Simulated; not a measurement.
**ThRu2, relaxed from a MoPt2-type start to space group I4/mmm (read at 0.02 Å)**

The computed numbers are results of PBEsol, scalar-relativistic (no spin polarisation) in a plane-wave PAW code at 420 eV, 12×12×12 k-mesh, Gaussian smearing of 0.05 eV. The datasets are the program's generated set soft_2.

```
CELL_PARAMETERS angstrom
-1.82270 1.82270 4.11320
1.82270 -1.82270 4.11320
1.82270 1.82270 -4.11320
ATOMIC_POSITIONS crystal
Th 0.00000 0.00000 0.00000
Ru 0.68962 0.68962 0.00000
Ru 0.31038 0.31038 0.00000
```

This is a trial structure; measured cells of the compound in the Crystallography Open Database are in space group Fd-3m.

The cell has space group I4/mmm (read at 0.01 Å). In it the stress is -0.01, -0.01, 0.10, 0.00, 0.00, 0.00 GPa, so the shape isn't fully relaxed, and the largest force component 0.007 eV/Å. Each change below starts from this cell, without further relaxation. Stress is in GPa, positive in compression, in the order xx, yy, zz, yz, xz, xy; energies are counted from the cell above and are free energies with the smearing's entropy, which match forces and stress in a metal.

Q: One atom was moved along a Cartesian axis, and these forces appeared. Which atom, and about how far?
| atom | Fx (eV/Å) | Fy | Fz |
| --- | --- | --- | --- |
| Th1 | 0.000 | 0.000 | -2.225 |
| Ru2 | 0.000 | 0.000 | 0.566 |
| Ru3 | 0.000 | 0.000 | 1.659 |

A: Atom 1 (Th) is moved by 0.20 Å along z; the energy changes by 204.7 meV per cell.

Q: What stress follows from an engineering strain of 1 % in yy, atoms carried along?

A: -1.46, -1.81, -1.06, 0.00, 0.00, 0.00 GPa; the energy changes by 3.1 meV per cell.
```tsv
atom	Fx (eV/Å)	Fy	Fz
Th1	0.000	0.000	0.000
Ru2	0.000	0.000	0.054
Ru3	0.000	0.000	-0.054
```
The change of the stress over the strain gives a clamped-atom stiffness of about 180 GPa for this component, a secant value that lies under the elastic constant in tension and over it in compression, by several per cent for each per cent of strain.
In a harmonic crystal the energy would rise by V(½Cε² − σ₀ε), with σ₀ the stress of the unstrained cell, = 3.1 meV, which matches.

For elements this heavy, spin–orbit coupling would shift levels and gaps; it isn't included here.

Cost: 3 timed runs behind this (PBEsol single point; inputs of 3 atoms) needed 5.1 to 10 s of wall time each, on 4 threads (processor not recorded). The program was a development build.
